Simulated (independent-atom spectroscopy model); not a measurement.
## X-ray reflectivity of Au / Si

Simulated: specular X-ray reflectivity by Parratt recursion with Névot-Croce roughness and Henke factors; no beam divergence or background; θ is the grazing angle of incidence, not 2θ. Photon energy 8047.8 eV; layers from the top.

| layer | density (g/cm³) | thickness (nm) | roughness of its top (nm) |
| --- | --- | --- | --- |
| Au | 18.62 | 24.6 | 0.18 |
| Si | 2.33 | substrate | 0.41 |

(θ (°), log₁₀ R): (0.090, -0.01), (0.130, -0.02), (0.170, -0.03), (0.210, -0.04), (0.250, -0.05), (0.290, -0.06), (0.330, -0.07), (0.370, -0.08), (0.410, -0.10), (0.450, -0.13), (0.490, -0.17), (0.530, -0.29), (0.570, -0.60), (0.610, -0.76), (0.650, -1.24), (0.690, -1.11), (0.730, -1.31), (0.770, -1.84), (0.810, -1.50), (0.850, -1.57), (0.890, -2.18), (0.930, -2.02), (0.970, -1.78), (1.010, -2.05), (1.050, -2.69), (1.090, -2.23), (1.130, -2.08), (1.170, -2.41), (1.210, -3.01), (1.250, -2.49), (1.290, -2.34), (1.330, -2.65), (1.370, -3.27), (1.410, -2.77), (1.450, -2.57), (1.490, -2.82), (1.530, -3.45), (1.570, -3.08), (1.610, -2.80), (1.650, -2.95), (1.690, -3.52), (1.730, -3.41), (1.770, -3.04), (1.810, -3.08), (1.850, -3.53), (1.890, -3.75), (1.930, -3.30), (1.970, -3.23), (2.010, -3.54), (2.050, -3.98), (2.090, -3.59), (2.130, -3.40), (2.170, -3.57), (2.210, -4.04), (2.250, -3.90), (2.290, -3.60), (2.330, -3.65), (2.370, -4.02), (2.410, -4.18), (2.450, -3.84)

The reflectivity stays below one half from 0.57° on. Away from its ends the grid shows 12 minima deeper than 0.02 in log₁₀ R, and log₁₀ R is -3.8 at 2.45°.
